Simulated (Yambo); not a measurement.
Yambo input for RbNO3 (space group Pmmn, No. 59) (a = 5.3101 Å, b = 5.7714 Å, c = 4.8902 Å, α = β = γ = 90.00°), on LDA (pw.x of Quantum ESPRESSO, ONCV potentials, no spin-orbit coupling) wavefunctions on a 4×4×4 mesh:

```
optics
chi
dipoles
kernel
FFTGvecs= 40 Ry
Chimod= "HARTREE"
NGsBlkXd= 3 Ry
% QpntsRXd
 1 | 1 |
%
% BndsRnXd
 1 | 119 |
%
GrFnTpXd= "R"
% EnRngeXd
 0.0 | 20.0 | eV
%
% DmRngeXd
 0.2 | 0.2 | eV
%
CGrdSpXd= 50
ETStpsXd= 161
% LongDrXd
 1.0 | 0.0 | 0.0 |
%
% XfnQP_E
 3.966 | 1.0 | 1.0 |
%
```

First lines of the file o-*.eps_q1_inv_rpa_dyson:

```
Absorption @ Q(1):   1.00000000     0.00000000     0.00000000    [q->0 direction]
#
# [ X ] Hartree size     :   91
# [GEN] GF Energies     : Slater exchange(X)+Perdew & Wang(C)+ user defined corrections @E
# [GEN] Green`s Function     : Retarded
#
# [GEN] Gauge     : Length
# [GEN] [r,Vnl] included     : yes
#
#    E[1] [eV]     Im(eps)     Re(eps)     Im(eps_o)     Re(eps_o)
#
     0.000000     0.16805E-17     1.806958     -0.65820E-19     1.976453
     0.125000     0.115882E-3     1.806994     0.147281E-3     1.976499
     0.250000     0.231866E-3     1.807102     0.294685E-3     1.976637
     0.375000     0.348056E-3     1.807284     0.442338E-3     1.976868
     0.500000     0.464555E-3     1.807537     0.590363E-3     1.977190
     0.625000     0.581467E-3     1.807864     0.738888E-3     1.977605
     0.750000     0.698899E-3     1.808264     0.888040E-3     1.978113
     0.875000     0.816959E-3     1.808737     0.001038     1.978714
     1.000000     0.935757E-3     1.809284     0.001189     1.979410
     1.125000     0.001055     1.809906     0.001341     1.980200
     1.250000     0.001176     1.810603     0.001494     1.981084
     1.375000     0.001298     1.811375     0.001648     1.982065
     1.500000     0.001421     1.812224     0.001804     1.983143
     1.625000     0.001545     1.813150     0.001961     1.984318
     1.750000     0.001671     1.814154     0.002120     1.985593
     1.875000     0.001798     1.815237     0.002281     1.986967
     2.000000     0.001927     1.816399     0.002444     1.988442
     2.125000     0.002058     1.817644     0.002610     1.990020
     2.250000     0.002191     1.818970     0.002778     1.991702
     2.375000     0.002326     1.820381     0.002948     1.993490
     2.500000     0.002464     1.821876     0.003122     1.995385
     2.625000     0.002605     1.823459     0.003298     1.997389
     2.750000     0.002748     1.825129     0.003478     1.999505
     2.875000     0.002894     1.826890     0.003662     2.001734
     3.000000     0.003043     1.828744     0.003849     2.004079
     3.125000     0.003196     1.830692     0.004041     2.006542
     3.250000     0.003353     1.832736     0.004237     2.009125
     3.375000     0.003514     1.834880     0.004438     2.011833
     3.500000     0.003680     1.837125     0.004644     2.014668
     3.625000     0.003850     1.839475     0.004855     2.017633
     3.750000     0.004025     1.841933     0.005073     2.020732
     3.875000     0.004207     1.844502     0.005297     2.023969
     4.000000     0.004394     1.847186     0.005529     2.027348
```
(The file goes on to the top of the energy range.) Convergence of the RPA response with its 4×4×4 mesh was not tested. The scissor comes from a G0W0 run whose convergence isn't established.

Geometry of the Materials Project entry, not relaxed at this level.

The structure is a Materials Project entry; no match was found in the copy of COD used, and its stability was not checked.
